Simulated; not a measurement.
# LaN (rock salt): energy against volume

LaN (rock salt)

Space group Fm-3m (No. 225); a = b = c = 5.2514 Å, α = β = γ = 90.00°

```json
[
 {"atom": "La", "site": "4b", "symmetry": "m-3m", "x": "0.5000", "y": "0.5000", "z": "0.5000"},
 {"atom": "N", "site": "4a", "symmetry": "m-3m", "x": "0.0000", "y": "0.0000", "z": "0.0000"}
]
```
(The calculation used a cell of 2 atoms; values per cell refer to that cell.)

This relaxed cell (volume V₀) is scaled evenly in all directions, its shape held. Symmetry pins the atoms to their sites.

Method: PBEsol (plane waves to 420 eV, PAW, scalar-relativistic). k mesh 15×15×15 (Γ-centred), Fermi-Dirac smearing 0.05 eV. The energy includes the smearing's −TS. Compression counts positive. At this level the bands of LaN touch or barely overlap. LaN is run without spin polarisation. LaN was relaxed with its symmetry unable to fall. The relaxation of LaN began in P3_121 and ended in this group. The zero of ΔE is the relaxed starting cell.

```
V/V₀   ΔE (kJ/mol of atoms)  P (GPa)
-----  --------------------  -------
0.940                   2.8      8.9
0.952                   1.7      6.9
0.964                   1.0      5.0
0.976                   0.4      3.3
0.988                   0.1      1.6
1.000                   0.0      0.0
1.012                   0.1     -1.5
1.024                   0.4     -2.9
1.036                   0.9     -4.3
1.048                   1.5     -5.6
1.060                   2.3     -6.8
```

Derived quantities:

| Property | Value |
|---|---|
| Pressure at the smallest volume | 8.9 GPa |
| Energy cost of the largest compression | 29 meV/atom |
| Energy cost of the largest expansion | 24 meV/atom |
| Bulk modulus B₀ (third-order Birch-Murnaghan fit) | 129 GPa |
| Pressure derivative B₀′ (fit) | 3.5 |
| Equilibrium volume of the fit | 18.10 Å³/atom |
| Pressure for 5 % compression (fit) | 7.2 GPa |

The 11 points together took roughly 60 core-seconds.

(A scan under strain: stresses follow from slopes of the energy per volume, elastic moduli from its curvatures.)
